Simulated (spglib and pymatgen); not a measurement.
## P2O5: one structure

The cell below is in an arbitrary setting: basis, origin, orientation and order of atoms are not standard.

```xyz
14
Lattice="4.0641 16.3028 2.6192 -4.0641 -8.1514 0.0000 8.1282 8.1514 2.6192" Properties=species:S:1:pos:R:3 pbc="T T T"
O      6.1860    11.9562     3.2588
O      0.0898     3.4233     1.9492
O     -2.0753    -3.3986     0.8509
O      7.4232    14.7024     3.4702
O      5.3911     8.8285     2.1605
O      4.0208     2.4753     2.1605
O      4.7060    13.8033     2.8436
O      1.1939     7.8805     1.9492
O     -1.3902     1.5762     1.5340
O     -0.8381    -0.6524     0.6396
P      1.3049     4.4315     2.0825
P      6.0749     8.5072     3.3922
P      7.4011    10.9481     3.3922
P      8.1070    15.0238     4.7018
```

Question: What is the symmetry of this crystal? Give space group, standard cell and sites.

Answer: Orthorhombic, point group mm2, Pearson symbol oF56; the primitive cell holds 14 atoms. Sites, in one of the equivalent choices of origin:

Space group Fdd2 (No. 43); a = 8.1282 Å, b = 16.3028 Å, c = 5.2384 Å, α = 90.00°, β = 90.00°, γ = 90.00°

```csv
atom,site,symmetry,x,y,z
P,16b,1,0.1684,0.1751,0.6454
O,16b,1,0.3343,0.0551,0.1306
O,8a,..2,0.0000,0.0000,0.2502
O,16b,1,0.0679,0.1367,0.4209
```

Structure: Materials Project mp-2452, relaxed with DFT. Analysis: spglib and pymatgen, 0.01 Å.
